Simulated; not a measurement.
Li₃Sb:
```yaml
crystal:
  lattice:
    - [4.67884, 0.00000, 0.00000]
    - [-2.33942, 4.05200, 0.00000]
    - [0.00000, 0.00000, 8.32995]
  atoms:
    - { symbol: Li, position: [0.33333, 0.66667, 0.91230] }
    - { symbol: Li, position: [0.66667, 0.33333, 0.08770] }
    - { symbol: Li, position: [0.66667, 0.33333, 0.41230] }
    - { symbol: Li, position: [0.33333, 0.66667, 0.58770] }
    - { symbol: Li, position: [0.00000, 0.00000, 0.25000] }
    - { symbol: Li, position: [0.00000, 0.00000, 0.75000] }
    - { symbol: Sb, position: [0.66667, 0.33333, 0.75000] }
    - { symbol: Sb, position: [0.33333, 0.66667, 0.25000] }
```

Relaxed with r²SCAN.

**Question.** Map the electron localisation function on the plane through (0.333, 0.667, 0.912) spanned by u = [0, 0, 1] and v = [1, -1, 0] in lattice vectors, from r²SCAN in a plane-wave PAW code.

**Answer.** x is the fraction of u, y of v (the angle between them is 90°; rows are the nearest grid lines); atoms in the plane: Li at (0.00, 0.00), Li at (0.18, 0.33), Li at (0.50, 0.33), Li at (0.68, 0.00), Li at (0.34, 0.67), Li at (0.84, 0.67), Sb at (0.84, 0.33), Sb at (0.34, 0.00).
```
|@@%  -##+-:      :-+#=  %@@@@.      .@@@|
|@%:  =##+=-.    .-=+#=  :%@%:   ..   :%@|
|:.  .+##*=-:....:-=*#+.  .:.   ....   .:|
|    :=*##**+====+**#*=:      ..::::..   |
|    .-=+*##########*=-.    ............ |
|     .:-==-:.  .:-==:.                  |
|      ....        ...                   |
|           :%@@@:             :@@@@:    |
|           +@@@@+             +@@@@+    |
|            .--.                ::      |
|:.                       .:::.      .:::|
|+-:.    ............   .:-+***#****#***+|
|*+=:     ...::::...    :=+*##**++++**##*|
|#*+.        .::.       .+*#*+=-::::-=+*#|
|##+.  -+-   ....   --   +##*=-:.  .:-=*#|
|##=  #@@@%        %@@#  =##+-:      :-+#|
|##=  +@@@*   ..   *@@+  =##+-:.    .:-+#|
|##+.       .-==-.      .+*#*+--:..:--+*#|
|#*=:      :+****+:     :=*##*+=----=+*##|
|*=:..:-+*##########*-:..:=*####****####*|
|    :=*###*+====+*##*=:    .-+******+-. |
|..  .+##*=-:....:-=*#+.  ..   .:--:.   .|
|@%:  =##+=-.    .-=+#=  :%@%:  ....  :%@|
|@@%  -##+-:      :-+#=  %@@@@.      .@@@|
```
Scale: ten equal steps from 0.000 (start of ' ') to 1.00 (end of '@'), in the order ' .:-=+*#%@'; x runs from 0.000 to 1.00, y from 0.000 (bottom) to 1.00 (top).

The density is the valence pseudo-density with augmentation charge, so density and ELF within about 1 Å of a nucleus are not all-electron values.

Space group P6_3/mmc. The first step of the workflow began from a Materials Project structure, measured or hypothetical; the Crystallography Open Database files this formula in space group No. 194, but the cells were not matched. Its standing as an ambient phase is unchecked. The cell was relaxed with r²SCAN under the symmetry of its start; its stability against distortions is not shown here. Scalar-relativistic: spin–orbit coupling is off unless named, which matters more the heavier the elements.

Potentials: the later of the program's two PAW sets.
